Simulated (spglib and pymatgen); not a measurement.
# Mg$_{3}$Sb$_{2}$ in P-3m1

Space group P-3m1 (No. 164); a = b = 4.5725 Å, c = 7.2447 Å, α = β = 90.00°, γ = 120.00°

```tsv
atom	site	symmetry	x	y	z
Mg	1a	-3m.	0.0000	0.0000	0.0000
Mg	2d	3m.	0.3333	0.6667	0.3666
Sb	2d	3m.	0.6667	0.3333	0.2281
```

Task: Describe the stacking of atomic layers parallel to (001) and the surface mesh of an ideal cut.

Result: Surface mesh 4.573 Å × 4.573 Å, angle 120.0°, area 18.11 Å². The stacking repeats (up to a lateral shift) every 7.245 Å. Layers (atoms within 0.1 Å grouped), per mesh:

| layer | height (Å) | atoms | gap to next (Å) |
|---|---|---|---|
| 1 | 0.00 | Mg | 1.00 |
| 2 | 1.00 | Sb | 1.65 |
| 3 | 2.66 | Mg | 1.65 |
| 4 | 4.31 | Sb | 1.00 |
| 5 | 5.31 | Mg | 1.93 |

Structure: Materials Project mp-2646, relaxed with DFT. Worked out with spglib and pymatgen to 0.01 Å.
